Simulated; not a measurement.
Monolayer Nb₂F₂N (M2XT2 MXene (fcc sites)-type, P-3m1 in the vacuum cell, 5 atoms) under equal strain ε along x and y, atoms relaxed, r²SCAN+D4 (plane waves, PAW). Strained cells keep size and symmetry, so buckling is not allowed; words on stability below refer to the unstrained layer.

```json
[
 {"ε (%)": "-4", "tension xx (N/m)": "?"},
 {"ε (%)": "-2", "tension xx (N/m)": "-5.64"},
 {"ε (%)": "0", "tension xx (N/m)": "0.00"},
 {"ε (%)": "2", "tension xx (N/m)": "5.15"},
 {"ε (%)": "4", "tension xx (N/m)": "9.66"}
]
```

Task: Fit the shown tensions and predict the withheld one.

Result: A parabola gives σ = 0.02 + 269.4ε + (-706)ε² N/m, whose slope estimates C11 + C12. At ε = -0.04 that is -11.89 N/m. The run itself gave -13.72 N/m.

The layer was typed in or built on a layer type; whether it exists free-standing was not checked. The r²SCAN+D4 relaxation kept the symmetry of its start; its stability against distortions is not shown here. The workflow began spin-polarised and lost its moments.

Potentials: the later of the program's two PAW sets.
